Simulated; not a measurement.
GeO₂:
```cif
data_Ge2O4
_chemical_formula_sum 'Ge2 O4'
_space_group_name_H-M_alt 'P42/mnm'
_space_group_IT_number 136
_space_group_name_Hall '-P 4n 2n'
_cell_length_a 4.40856
_cell_length_b 4.40856
_cell_length_c 2.86215
_cell_angle_alpha 90.000
_cell_angle_beta 90.000
_cell_angle_gamma 90.000
loop_
_atom_site_label
_atom_site_type_symbol
_atom_site_symmetry_multiplicity
_atom_site_Wyckoff_symbol
_atom_site_fract_x
_atom_site_fract_y
_atom_site_fract_z
_atom_site_occupancy
Ge1 Ge 2 a 0.00000 0.00000 0.00000 1
O1 O 4 f 0.30638 0.30638 0.00000 1
```

Relaxed at zero pressure with plane-wave PAW HSE06.

Task: The volume is raised by 3 % and shape and atoms relax at that volume. What pressure results, and how do the axes share the change?

Result: -6.6 GPa; a 1.3 %, b 1.3 %, c 0.4 %; the energy rises by 6 meV/atom.

Task: The gap sampled on the k-mesh is 3.82 eV before. And after?

Result: 3.46 eV.

Task: Give the new structure.

Result: 
Space group P4₂/mnm (No. 136); a = b = 4.4662 Å, c = 2.8725 Å, α = β = γ = 90.00°

```tsv
atom	site	symmetry	x	y	z
Ge	2a	m.mm	0.0000	0.0000	0.0000
O	4f	m.2m	0.3077	0.3077	0.0000
```

The phase is kept; no other phase was compared at this pressure.

Space group P4_2/mnm (rutile). Symmetry was held in the HSE06 relaxation. Scalar-relativistic: spin–orbit coupling is off unless named, which matters more the heavier the elements.

Potentials: the later of the program's two PAW sets.
